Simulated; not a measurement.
## BaSi2: a jump of Sr

These are results of an electronic-structure code, DFT PBE, scalar-relativistic, plane waves, PAW, not measurements. (420 eV cutoff, 3×3×2 k-mesh, shifted by half a step, Gaussian smearing of 0.10 eV, no spin polarisation)

In a supercell of 24 host sites, Sr trades places with a neighbouring Ba vacancy, moving 4.17 Å between the relaxed ends. Climbing-image nudged elastic band at fixed cell with images 0 (start) to 6 (end), the path measured over all atoms, converged to 0.05 eV/Å; the order of the saddle wasn't checked, and the small cell leaves errors of about a tenth of an eV.

Spin-orbit coupling is left out, which matters for the bands and energies of heavy elements.

Start:

```yaml
crystal:
  lattice:
    - [8.33997, 0.00000, 0.00000]
    - [-4.16998, -7.22262, 0.00000]
    - [0.00000, 0.00000, -10.12012]
  atoms:
    - { symbol: Sr, position: [0.00000, 0.00000, 0.50000] }
    - { symbol: Ba, position: [0.00000, 0.00000, 0.00000] }
    - { symbol: Ba, position: [0.50000, 0.00000, 0.00000] }
    - { symbol: Ba, position: [0.00000, 0.50000, 0.50000] }
    - { symbol: Ba, position: [0.00000, 0.50000, 0.00000] }
    - { symbol: Ba, position: [0.50000, 0.50000, 0.50000] }
    - { symbol: Ba, position: [0.50000, 0.50000, 0.00000] }
    - { symbol: Si, position: [0.83101, 0.16570, 0.26487] }
    - { symbol: Si, position: [0.83101, 0.16570, 0.73513] }
    - { symbol: Si, position: [0.33469, 0.16570, 0.26487] }
    - { symbol: Si, position: [0.33469, 0.16570, 0.73513] }
    - { symbol: Si, position: [0.83438, 0.66876, 0.24966] }
    - { symbol: Si, position: [0.83438, 0.66876, 0.75034] }
    - { symbol: Si, position: [0.33304, 0.66608, 0.23571] }
    - { symbol: Si, position: [0.33304, 0.66608, 0.76429] }
    - { symbol: Si, position: [0.16562, 0.33124, 0.24966] }
    - { symbol: Si, position: [0.16562, 0.33124, 0.75034] }
    - { symbol: Si, position: [0.66696, 0.33392, 0.23571] }
    - { symbol: Si, position: [0.66696, 0.33392, 0.76429] }
    - { symbol: Si, position: [0.16899, 0.83430, 0.26487] }
    - { symbol: Si, position: [0.16899, 0.83430, 0.73513] }
    - { symbol: Si, position: [0.66531, 0.83430, 0.26487] }
    - { symbol: Si, position: [0.66531, 0.83430, 0.73513] }
```

Atom 1 jumps to (-4.170, 0.000, -5.060) Å.

Task: Give the energy along the band and the structure at its top.

Result:
```tsv
image	path (Å)	E − E(0) (eV)	Sr x (Å)	Sr y (Å)	Sr z (Å)	force on Sr (eV/Å)
0	0.00	0.000	0.000	0.000	-5.060	0.00
1	0.94	0.154	-0.325	0.000	-5.060	0.41
2	1.87	0.829	-1.160	0.000	-5.060	0.76
3	2.81	1.256	-2.085	0.000	-5.060	0.00
4	3.75	0.829	-3.010	0.000	-5.060	0.76
5	4.69	0.154	-3.845	0.000	-5.060	0.41
6	5.62	0.000	-4.170	0.000	-5.060	0.00
```

Barrier 1.26 eV. Image 3:
```yaml
crystal:
  lattice:
    - [8.33997, 0.00000, 0.00000]
    - [-4.16998, -7.22262, 0.00000]
    - [0.00000, 0.00000, -10.12012]
  atoms:
    - { symbol: Sr, position: [0.75000, 0.00000, 0.50000] }
    - { symbol: Ba, position: [0.00573, 0.00000, 0.00000] }
    - { symbol: Ba, position: [0.49427, 0.00000, 0.00000] }
    - { symbol: Ba, position: [0.02061, 0.54122, 0.50000] }
    - { symbol: Ba, position: [0.00379, 0.50758, 0.00000] }
    - { symbol: Ba, position: [0.47939, 0.45878, 0.50000] }
    - { symbol: Ba, position: [0.49621, 0.49242, 0.00000] }
    - { symbol: Si, position: [0.83514, 0.17029, 0.21673] }
    - { symbol: Si, position: [0.83514, 0.17029, 0.78327] }
    - { symbol: Si, position: [0.33318, 0.16636, 0.23606] }
    - { symbol: Si, position: [0.33318, 0.16636, 0.76394] }
    - { symbol: Si, position: [0.83367, 0.67300, 0.26703] }
    - { symbol: Si, position: [0.83367, 0.67300, 0.73297] }
    - { symbol: Si, position: [0.33933, 0.67300, 0.26703] }
    - { symbol: Si, position: [0.33933, 0.67300, 0.73297] }
    - { symbol: Si, position: [0.16067, 0.32700, 0.26703] }
    - { symbol: Si, position: [0.16067, 0.32700, 0.73297] }
    - { symbol: Si, position: [0.66633, 0.32700, 0.26703] }
    - { symbol: Si, position: [0.66633, 0.32700, 0.73297] }
    - { symbol: Si, position: [0.16682, 0.83364, 0.23606] }
    - { symbol: Si, position: [0.16682, 0.83364, 0.76394] }
    - { symbol: Si, position: [0.66486, 0.82971, 0.21673] }
    - { symbol: Si, position: [0.66486, 0.82971, 0.78327] }
```

Cost: 1 run of about 55 core-minutes, on Arm Neoverse V1 (shared hosts).